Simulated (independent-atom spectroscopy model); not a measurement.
Calculated thin-foil intensities (RBEB ionisation, xraylib yields and rates) for an ideal detector. Only a fixed set of main lines is modelled (Kα, Kβ; from Sc Lℓ, Lη, Lα, Lβ1-4,6,15, Lγ1-3; from Gd Mα and Mβ, which are rough), and Siegbahn partners within 80 eV are merged at their weighted mean. Lines under 0.5 % are left out. Conditions: 300 keV beam, spectrum up to 20 keV.

Task: Which composition gives this spectrum?

```
energy (keV)  relative intensity
       1.482                0.74
       1.694                18.1
       1.752                 7.8
       1.823                 1.1
       2.622               100.0
       2.816                 8.1
       3.795                 1.3
       4.285                32.7
       4.620                14.7
       4.633                0.68
       4.690                 5.8
       4.935                 5.0
       5.228                17.1
       5.281                 2.3
       5.549                 1.3
       5.722                 7.5
       5.723                 1.1
       5.829                 1.7
       6.090                 2.8
       6.604                 1.3
       6.894                0.67
      13.375                12.2
      14.958                 1.9
```

In this model the signal per atom, relative to the largest, is 1.00 for the peak at 1.694, 0.920 for the peak at 2.622, 0.904 for the peak at 4.285, 0.941 for the peak at 5.228.

A. Cs₂RbNd₂Cl₈
B. Cs₂RbNd₂Cl₄
C. Cs₂RbNdCl₆
D. Cs₃Rb₂NdCl₄

Result: C. Assignments: 1.482 Rb Lℓ, 1.694 Rb Lα1,2, 1.752 Rb Lβ1, 1.823 Rb Lβ3,4, 2.622 Cl Kα1,2, 2.816 Cl Kβ1,3, 3.795 Cs Lℓ, 4.285 Cs Lα1,2, 4.620 Cs Lβ1, 4.633 Nd Lℓ, 4.690 Cs Lβ3,4, 4.935 Cs Lβ2,15, 5.228 Nd Lα1,2, 5.281 Cs Lγ1, 5.549 Cs Lγ2,3, 5.722 Nd Lβ1, 5.723 Nd Lβ4, 5.829 Nd Lβ3, 6.090 Nd Lβ2,15, 6.604 Nd Lγ1, 6.894 Nd Lγ2,3, 13.375 Rb Kα1,2, 14.958 Rb Kβ1,3. Intensity over signal per atom gives Rb 18.1/1.00 ≈ 18, Cl 100.0/0.920 ≈ 110, Cs 32.7/0.904 ≈ 36, Nd 17.1/0.941 ≈ 18, in the ratio 1 : 6 : 2 : 1.
